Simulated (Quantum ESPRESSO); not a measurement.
Band energies of WSe2 monolayer

```xyz
3
Lattice="3.2713 0.0000 0.0000 -1.6356 2.8330 0.0000 0.0000 0.0000 16.3000" Properties=species:S:1:pos:R:3 pbc="T T T"
Se     0.0000     0.0000    -1.6729
Se     0.0000     0.0000     1.6729
W      0.0000     1.8887     0.0000
```

norm-conserving PBE (stringent potentials; Quantum ESPRESSO, 104 Ry, scalar-relativistic); path ΓMKΓ; energies in eV from the valence-band maximum.

```csv
k (1/Å),point,band 27,band 28,band 29,band 30,band 31,band 32,band 33,band 34
0.00,Γ,-2.34,-2.27,-1.19,-1.19,-0.42,3.05,3.05,3.22
0.11,,-2.36,-2.31,-1.25,-1.17,-0.43,2.94,3.02,3.12
0.33,,-2.90,-2.02,-1.70,-1.27,-0.55,2.23,2.61,2.83
0.44,,-3.28,-1.99,-1.80,-1.47,-0.74,2.00,2.64,2.66
0.67,,-4.15,-2.52,-1.90,-1.32,-1.20,2.05,2.39,3.12
0.78,,-4.43,-2.73,-2.05,-1.29,-1.12,2.24,2.38,3.39
1.00,,-4.26,-2.98,-2.20,-1.09,-0.90,2.50,2.73,3.74
1.11,M,-4.25,-3.01,-2.21,-1.03,-0.87,2.53,2.86,3.78
1.32,,-4.19,-3.19,-2.19,-2.04,-0.50,2.44,2.99,3.82
1.43,,-4.13,-3.31,-2.73,-2.21,-0.38,2.28,3.15,3.38
1.64,,-4.27,-3.72,-3.38,-2.36,-0.08,1.81,2.88,3.52
1.75,K,-4.45,-3.78,-3.36,-2.41,0.00,1.69,2.82,3.61
1.95,,-4.07,-3.65,-3.44,-2.21,-0.27,2.01,2.92,3.24
2.04,,-4.05,-3.50,-3.34,-2.01,-0.47,2.12,2.97,2.97
2.24,,-4.39,-3.48,-2.53,-1.58,-0.71,1.79,2.71,2.86
2.34,,-3.96,-3.35,-2.16,-1.40,-0.78,1.69,2.58,2.72
2.54,,-3.29,-2.62,-1.85,-1.17,-0.76,1.87,2.50,2.51
2.64,,-3.03,-2.15,-1.95,-1.12,-0.62,2.08,2.50,2.66
2.83,,-2.52,-2.23,-1.42,-1.14,-0.45,2.71,2.77,3.06
3.03,Γ,-2.34,-2.27,-1.19,-1.19,-0.42,3.05,3.05,3.22
```

The PBE gap is 1.69 eV and nearly direct: the edges lie at K and 46 % of the way from K to Γ, the smallest direct gap within 0.02 eV of it. Another conduction extremum on the path lies within 0.02 eV, too close to call. The valence-band maximum lies 5.05 eV below the vacuum level.

Without spin-orbit coupling, band edges of such heavy elements can be off by tenths of an eV.

Geometry relaxed with PBEsol.
